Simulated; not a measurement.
# Does relaxation matter for the field gradients of CdSe with oxygen replacing Se?

Start: a supercell of CdSe (wurtzite type, P6_3mc) built from a COD entry (the entry's cell lengths or inner coordinates differ somewhat from later room-temperature determinations), with all atoms left at the host's positions.

Space group P3m1 (No. 156); a = 8.6000, c = 14.0400 Å, γ = 120.00°.

```
site  Wyckoff  site symmetry       x       y       z
 Cd1       1a            3m.  0.0000  0.0000  0.0000
 Cd2       1a            3m.  0.0000  0.0000  0.5000
 Cd3       3d            .m.  0.0000  0.5000  0.0000
 Cd4       3d            .m.  0.0000  0.5000  0.5000
 Cd9       3d            .m.  0.1667  0.8333  0.2500
Cd10       3d            .m.  0.1667  0.8333  0.7500
Cd15       1c            3m.  0.6667  0.3333  0.2500
Cd16       1c            3m.  0.6667  0.3333  0.7500
   O       1a            3m.  0.0000  0.0000  0.1925
Se18       1a            3m.  0.0000  0.0000  0.6925
Se19       3d            .m.  0.0000  0.5000  0.1925
Se20       3d            .m.  0.0000  0.5000  0.6925
Se25       3d            .m.  0.1667  0.8333  0.4425
Se26       3d            .m.  0.1667  0.8333  0.9425
Se31       1c            3m.  0.6667  0.3333  0.4425
Se32       1c            3m.  0.6667  0.3333  0.9425
```

One atom of each set is listed.

All values are calculated (DFT, PBE, plane waves and PAW, scalar-relativistic, 420 eV cutoff, Γ-centred 3×3×2 k-points, Fermi–Dirac smearing 0.01 eV), not measured.

The largest force at the start is 1.5 eV/Å. Relaxing the ions at fixed cell moves them by 0.421 Å at most (atom 1, Cd) and 0.147 Å rms.

```csv
site,moved (Å),first shell before,first shell after,V_zz before (10²¹ V/m²),η before
Cd1,0.421,3 Se at 2.61 Å; also 1 O at 2.70 Å,"1 O at 2.27 Å, 3 Se at 2.68 Å",8.70,0.00
Cd2,0.096,4 Se at 2.61–2.70 Å,4 Se at 2.63–2.65 Å,3.07,0.00
Cd3,0.065,4 Se at 2.61–2.70 Å,4 Se at 2.64–2.65 Å,2.99,0.02
Cd4,0.053,4 Se at 2.61–2.70 Å,4 Se at 2.64–2.68 Å,3.05,0.01
Cd9,0.318,3 Se at 2.61–2.70 Å; also 1 O at 2.61 Å,"1 O at 2.30 Å, 3 Se at 2.68–2.72 Å",5.27,0.69
Cd10,0.118,4 Se at 2.61–2.70 Å,4 Se at 2.64–2.67 Å,3.12,0.01
Cd16,0.061,4 Se at 2.61–2.70 Å,4 Se at 2.65–2.66 Å,2.95,0.00
O,0.016,4 Cd at 2.61–2.70 Å,4 Cd at 2.27–2.30 Å,-1.01,0.00
Se18,0.020,4 Cd at 2.61–2.70 Å,4 Cd at 2.63–2.64 Å,-1.61,0.00
Se19,0.031,4 Cd at 2.61–2.70 Å,4 Cd at 2.64–2.72 Å,2.78,0.75
Se20,0.075,4 Cd at 2.61–2.70 Å,4 Cd at 2.65–2.68 Å,-1.44,0.02
Se25,0.156,4 Cd at 2.61–2.70 Å,4 Cd at 2.65–2.68 Å,-1.23,0.21
Se26,0.103,4 Cd at 2.61–2.70 Å,4 Cd at 2.65–2.68 Å,-1.35,0.77
Se31,0.036,4 Cd at 2.61–2.70 Å,4 Cd at 2.64–2.67 Å,-1.54,0.00
Se32,0.103,4 Cd at 2.61–2.70 Å,4 Cd at 2.64–2.66 Å,-1.38,0.00
```

Question: How do the gradients change?

Answer: 

```csv
site,V_zz after,η after,change of V_zz
Cd1,-3.36,0.00,-12.06
Cd2,-1.52,0.00,-4.59
Cd3,1.20,0.66,–
Cd4,1.12,0.26,-1.93
Cd9,-3.40,0.55,-8.67
Cd10,-1.18,0.10,–
Cd16,1.48,0.00,-1.47
O,-0.88,0.00,+0.13
Se18,1.92,0.00,+3.53
Se19,7.83,0.43,+5.05
Se20,2.18,0.00,+3.62
Se25,4.56,0.25,–
Se26,5.38,0.56,–
Se31,-0.97,0.00,+0.57
Se32,1.08,0.00,+2.46
```

The largest change of V_zz along a kept axis is on Cd1, from 8.70 to -3.36. In per cent, |V_zz| changes by -63 to -50 on Cd, -13 on O, -37 to +181 on Se (all sites that start above 0.5, bar those whose gradient vanishes or changes sign or whose main axis turns by over 40°). Where |V_zz| stays above 0.1 and the axes keep their order, η moves most on Se19, from 0.75 to 0.43. V_zz changes sign on Cd1 (same axis), Cd9 (axis turned by 12°), Cd2 (same axis), Se18 (same axis), Se20 (axis turned by 18°), Se32 (same axis). On Cd10, Cd3, Se26, Se25 the largest principal value lies along another axis in the second run, so the two V_zz can't be compared directly. The table leaves out 1 of the 16 sites, with |V_zz| up to 3.10; their tensors move by 1.80 at most along any direction. The statements above cover all sites. The host's own positions weren't relaxed first, so part of the change far from the defect can be the host's relaxation.

The defect repeats with the cell of 32 atoms, so it feels its images: sites between two images don't show the values beside a lone defect, and zeros or small values of η there can come from the images' arrangement. Cd and Se carry a gradient in the pure host already, so the values there aren't the defect's effect alone. Without spin–orbit coupling (the program notes it for Cd) the gradients can shift by some per cent, and by up to a factor of two, as the program warns.
Before: The neighbours have not yet relaxed around the defect (largest force 1.5 eV/Å), so a real crystal will differ.
After: The relaxation keeps the site symmetry 3m of the start, so the impurity can move only along its axis; a start off the site could end lower. With a gap of 0.3 eV on this mesh, small gradients can still move by 0.1 × 10²¹ V/m² or more as the k-mesh gets denser.

Time and hardware: of two timed runs behind this (inputs of 32 atoms), the shorter took 1.9 min of wall time and the longer 7 min, on 4 threads of Arm Neoverse V1. Launch command: `dft run input.yaml --threads 4 --pin off --max-ram 8192MiB --backend cpu --events-out ev --progress --plain --runs-dir out`. The machines were shared, and the program was a development build.
